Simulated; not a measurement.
**InTe3: vibrational free energy, entropy and heat capacity**

Computed with DFT PBE, scalar-relativistic, plane waves, PAW. Settings: 420 eV plane-wave cutoff, Γ-centred 8×8×8 mesh, Gaussian smearing of 0.10 eV. No spin polarisation. Phonons by linear response, acoustic sum rule imposed.

The cell, relaxed at this level:
```
In Te
1.0
    -3.17198    3.17198    3.17198
     3.17198   -3.17198    3.17198
     3.17198    3.17198   -3.17198
In Te
1 3
Direct
  0.00000 0.00000 0.00000
  0.50000 0.00000 0.50000
  0.00000 0.50000 0.50000
  0.50000 0.50000 0.00000
```

The structure comes from a proposed guess, relaxed at this level; another structure or a mixture of phases may lie lower. In a metal, frequencies and elastic constants depend on the k mesh and the smearing, soft modes and shear constants most. Some empty bands missed the eigensolver's threshold. Spin–orbit coupling is left out, which matters for heavy elements. The q mesh is coarse, so values between its points are rough.

Force constants from linear response on a 2×2×2 q mesh, interpolated to a fine mesh.

**Question.** What is the zero-point energy per atom?

**Answer.** 14.3 meV.

**Question.** How large are the vibrational entropy and heat capacity at 300 K?

**Answer.** S = 6.27 k_B and C_V = 2.96 k_B per atom, 99 % of the Dulong–Petit value.

**Question.** Tabulate them against temperature.

**Answer.**
```csv
T (K),F_vib (meV/atom),S (k_B/atom),C_V (k_B/atom)
100,1.9,3.12,2.68
200,-34.3,5.08,2.92
300,-83.5,6.27,2.96
400,-141.4,7.12,2.98
500,-205.7,7.79,2.99
600,-275.3,8.33,2.99
700,-349.1,8.79,2.99
800,-426.7,9.19,2.99
900,-507.4,9.55,3.00
1000,-591.1,9.86,3.00
```

The PBE phonon run behind this took 3.7 min of wall time on 3 threads of Arm Neoverse V2, with a peak memory of 1.9 GiB. Launch command: `dft run input.yaml --threads 3 --pin off --max-ram 7680MiB --backend cpu --events-out ev --progress --plain --runs-dir out`. The host was shared, so the time is rough. The program was a development build.
